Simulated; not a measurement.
Mg2Si (antifluorite type, space group Fm-3m)

```
CELL_PARAMETERS angstrom
      0.00000     3.16984     3.16984
      3.16984     0.00000     3.16984
      3.16984     3.16984     0.00000
ATOMIC_POSITIONS crystal
  Si 0.00000 0.00000 0.00000
  Mg 0.25000 0.25000 0.25000
  Mg 0.75000 0.75000 0.75000
```

The relaxed cell is deformed in two ways at once: its volume V is scaled, and at that volume it is stretched along z (the c axis of the conventional cell) so that c/a changes. Fractional atomic positions are held.

All values below come from r2SCAN (plane waves to 500 eV, PAW, scalar-relativistic). k mesh 9×9×9 (Γ-centred), Fermi-Dirac smearing 0.05 eV. The energy includes the smearing's −TS. Mg2Si was relaxed with its symmetry unable to fall. The PAW data are the program's earlier set.

Changes of ΔE (kJ/mol of atoms) from the point V/V₀ = 1.000, (c/a)/(c/a)₀ = 1.000 when one coordinate moves alone (two changes are said to add if the coupling is within 5 % of the smaller one, nearly so within 20 %):

```
point                               change
----------------------------------  ------
V/V₀ = 1.000, (c/a)/(c/a)₀ = 0.920   3.052
V/V₀ = 1.000, (c/a)/(c/a)₀ = 0.960   0.739
V/V₀ = 0.960, (c/a)/(c/a)₀ = 1.000   0.639
V/V₀ = 0.980, (c/a)/(c/a)₀ = 1.000   0.155
V/V₀ = 1.020, (c/a)/(c/a)₀ = 1.000   0.143
V/V₀ = 1.040, (c/a)/(c/a)₀ = 1.000   0.555
V/V₀ = 1.000, (c/a)/(c/a)₀ = 1.040   0.693
V/V₀ = 1.000, (c/a)/(c/a)₀ = 1.080   2.691
```

Task: Do the two effects add at V/V₀ = 1.040, (c/a)/(c/a)₀ = 0.960? Give the computed change.

Result: The sum of the single changes is 0.555 + (0.739) = 1.294; the calculation gives 1.285, so they add (within 5 % of the smaller single change).

Task: What is the change at V/V₀ = 0.960, (c/a)/(c/a)₀ = 1.080, where both move, and how far is it from the sum?

Result: The sum of the single changes is 0.639 + (2.691) = 3.330; the calculation gives 3.356, so they add (within 5 % of the smaller single change).

Task: What is the change at V/V₀ = 0.980, (c/a)/(c/a)₀ = 0.920, where both move, and how far is it from the sum?

Result: The sum of the single changes is 0.155 + (3.052) = 3.207; the calculation gives 3.226, so the coupling contributes 0.019 (under 20 % of the smaller single change, nearly additive).

(A scan under strain: stresses follow from slopes of the energy per volume, elastic moduli from its curvatures.)
